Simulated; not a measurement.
Al3Pt2:
```xyz
5
Lattice="4.2126 0.0000 0.0000 -2.1063 3.6482 0.0000 0.0000 0.0000 5.1864" Properties=species:S:1:pos:R:3 pbc="T T T"
Al     0.0000     0.0000     0.0000
Al     0.0000     2.4322     3.3565
Al     2.1063     1.2161     1.8299
Pt     0.0000     2.4322     0.8614
Pt     2.1063     1.2161     4.3249
```

Relaxed with DFT-r²SCAN with PAW potentials. Indices refer to the conventional cell of P-3m1, a = b = 4.2126 Å, c = 5.1864 Å, α = β = 90.00°, γ = 120.00°.

**Question.** Simulate the powder diffraction pattern (Ag Kα, λ = 0.560885 Å; lines above 1 %) up to 2θ = 30°.

**Answer.** Simulated powder pattern, Ag Kα, λ = 0.560885 Å (kinematic, ideal powder, no thermal factors, no anomalous dispersion; the 30 strongest lines at most, above 1 %, up to 2θ = 30°):

```tsv
2θ (°)	d (Å)	I/Imax (%)	hkl
6.20	5.186	32	(0001)
8.82	3.648	45	(1 0 -1 0)
10.79	2.984	100	(1 0 -1 1)+(0 1 -1 1)
12.42	2.593	5.7	(0002)
15.25	2.114	81	(0 1 -1 2)+(1 0 -1 2)
15.30	2.106	68	(1 1 -2 0)
16.52	1.952	18	(1 1 -2 1)
17.69	1.824	7.9	(2 0 -2 0)
18.67	1.729	5.9	(0003)
18.76	1.721	24	(0 2 -2 1)+(2 0 -2 1)
19.75	1.635	10	(1 1 -2 2)
20.68	1.562	11	(1 0 -1 3)+(0 1 -1 3)
21.67	1.492	31	(2 0 -2 2)+(0 2 -2 2)
23.47	1.379	7.1	(2 1 -3 0)
24.23	1.336	17	(1 1 -2 3)
24.30	1.333	23	(2 1 -3 1)+(1 2 -3 1)
24.98	1.297	1.2	(0004)
25.83	1.255	5.5	(0 2 -2 3)+(2 0 -2 3)
26.54	1.222	15	(1 0 -1 4)+(0 1 -1 4)
26.63	1.217	33	(1 2 -3 2)+(2 1 -3 2)
26.67	1.216	14	(3 0 -3 0)
27.40	1.184	4.3	(3 0 -3 1)+(0 3 -3 1)
29.43	1.104	4.4	(1 1 -2 4)
29.51	1.101	3.1	(3 0 -3 2)+(0 3 -3 2)
```

The workflow started from a Materials Project entry (that database holds measured and hypothetical structures alike); the Crystallography Open Database copy checked does not list it. Whether it is the stable phase at ambient conditions was not checked. The cell was relaxed with r²SCAN under the symmetry of its start; its stability against distortions is not shown here. The run is not spin-polarised. Axis ratios of metals converge slowly with the k-mesh, so a and c are less sure than the volume. Scalar-relativistic: spin–orbit coupling is off unless named, which matters more the heavier the elements.

Potentials: the later of the program's two PAW sets.
